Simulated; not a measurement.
A starting guess for ReSe2:

```
CELL_PARAMETERS angstrom
      6.18022     0.00000     0.00000
      0.00000     6.18022     0.00000
      0.00000     0.00000     3.98009
ATOMIC_POSITIONS crystal
  Re 0.00000 0.00000 0.00000
  Re 0.50000 0.50000 0.50000
  Se 0.30496 0.30496 0.00000
  Se 0.80496 0.19504 0.50000
  Se 0.19504 0.80496 0.50000
  Se 0.69504 0.69504 0.00000
```

Question: What pressure and largest force component does DFT-PBE with PAW potentials find here?

Answer: -14.0 GPa and 0.25 eV/Å.

Question: Cell and atoms are relaxed under the start's symmetry. What changes?

Answer: The volume shrinks by 15.8 % and the energy changes by -205 meV/atom; space group P4_2/mnm. Structure at the end of this first relaxation, on a coarse k-mesh:
```
CELL_PARAMETERS angstrom
      5.79044     0.00000     0.00000
      0.00000     5.79044     0.00000
      0.00000     0.00000     3.81667
ATOMIC_POSITIONS crystal
  Re 0.00000 0.00000 0.00000
  Re 0.50000 0.50000 0.50000
  Se 0.30378 0.30378 0.00000
  Se 0.80378 0.19622 0.50000
  Se 0.19622 0.80378 0.50000
  Se 0.69622 0.69622 0.00000
```

A made-up cell: these elements were put on the sites of a structure type; neither database checked (COD, Materials Project) lists it. COD files the formula under space group No. 2, so this cell is another polymorph or a model. Whether it is the stable phase at ambient conditions was not checked. The cell was relaxed with PBE under the symmetry of its start; its stability against distortions is not shown here. No spin polarisation was allowed. Scalar-relativistic: spin–orbit coupling is off unless named, which matters more the heavier the elements.

Potentials: the later of the program's two PAW sets.
